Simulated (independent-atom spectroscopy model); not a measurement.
**X-ray reflectivity of TiO₂ / SrTiO₃ / PbS / LiNbO₃ / Si**

Simulated: specular X-ray reflectivity by Parratt recursion with Névot-Croce roughness and Henke factors; no beam divergence or background; θ is the grazing angle of incidence, not 2θ. Photon energy 10000 eV; layers from the top.

```tsv
layer	density (g/cm³)	thickness (nm)	roughness of its top (nm)
TiO₂	3.69	24.4	0.85
SrTiO₃	4.92	29.3	0.53
PbS	7.55	55.5	0.89
LiNbO₃	4.32	1.85	0.49
Si	2.33	substrate	0.62
```

(θ (°), log₁₀ R): (0.060, -0.01), (0.070, -0.01), (0.080, -0.01), (0.090, -0.01), (0.100, -0.02), (0.110, -0.02), (0.120, -0.02), (0.130, -0.02), (0.140, -0.03), (0.150, -0.03), (0.160, -0.03), (0.170, -0.04), (0.180, -0.04), (0.190, -0.05), (0.200, -0.06), (0.210, -0.09), (0.220, -0.13), (0.230, -0.30), (0.240, -1.74), (0.250, -0.41), (0.260, -0.77), (0.270, -0.65), (0.280, -0.56), (0.290, -1.58), (0.300, -1.54), (0.310, -1.40), (0.320, -1.60), (0.330, -2.66), (0.340, -1.73), (0.350, -1.43), (0.360, -1.35), (0.370, -1.96), (0.380, -2.02), (0.390, -2.71), (0.400, -1.91), (0.410, -1.98), (0.420, -2.79), (0.430, -2.70), (0.440, -3.46), (0.450, -2.12), (0.460, -2.14), (0.470, -2.47), (0.480, -2.27), (0.490, -2.80), (0.500, -2.78), (0.510, -2.33), (0.520, -2.67), (0.530, -2.78), (0.540, -2.76), (0.550, -4.15), (0.560, -3.04), (0.570, -2.95), (0.580, -3.18), (0.590, -2.79), (0.600, -3.02), (0.610, -3.79), (0.620, -2.93), (0.630, -2.96), (0.640, -3.18), (0.650, -2.94)

The reflectivity stays below one half from 0.23° on. Away from its ends the grid shows 13 minima deeper than 0.02 in log₁₀ R, and log₁₀ R is -2.9 at 0.65°. Above the critical angle this step would barely resolve the fastest fringes.
